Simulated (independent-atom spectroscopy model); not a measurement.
k-ratios are calculated against notional pure-element standards by Monte Carlo with 8000 tracks; absorption is included, secondary fluorescence is not, and H to Be give no line.

Problem. At 25 keV and take-off angle 52.5° a compound of density 5.782 g/cm³ gives the k-ratios Ca Kα 0.244, Ni Kα 0.721. It holds only these elements. What is its simplest formula?

Solution. The composition follows by iterating the matrix correction: CaNi₂, with mass fractions Ca 25.5 %, Ni 74.5 %. The matrix corrections, mass fraction over k-ratio, are Ca 1.04, Ni 1.03; the escaping fractions of the generated X-rays are Ca 0.85, Ni 0.96.

Run: 5.2 s of CPU time on 1 thread of Intel(R) Xeon(R) Processor @ 2.60GHz (shared host), peak memory 0.87 GiB. The time includes the standards where they had not yet been cached.
